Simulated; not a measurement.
Consider the following.

AgW:
```
AgW
1.0
    3.17622     0.00000     0.00000
    0.00000     3.17622     0.00000
    0.00000     0.00000     3.17622
Ag W
1 1
Direct
  0.00000   0.00000   0.00000
  0.50000   0.50000   0.50000
```

This is the PBEsol-relaxed structure.

**Question.** All from PBEsol (plane waves, PAW), unless another level is named. Estimate the density of states at the Fermi level.

**Answer.** 1.5 states/eV per atom (mean over ±0.08 eV).

**Question.** Next, the formation energy from the elements (no fitted shifts)?

**Answer.** 1.14 eV/atom.

**Question.** Next, the gap with spin–orbit coupling?

**Answer.** none (metallic).

Space group Pm-3m (CsCl type). The start of the workflow was typed in or built on a structure type; neither database checked (COD, Materials Project) lists it. Its standing as an ambient phase is unchecked. The cell was relaxed with PBEsol under the symmetry of its start. At this level the phase is mechanically unstable. The run is not spin-polarised. Its formation energy is positive at this level, so the cell may be metastable or incomplete. The references are the lowest solids computed at this level, not always the standard phases. Scalar-relativistic: spin–orbit coupling is off unless named, which matters more the heavier the elements.

Potentials: the earlier of the program's two PAW sets. The files were generated under PBE; for other functionals the program regenerates the frozen cores, and for LDA and PBEsol the local potential too.
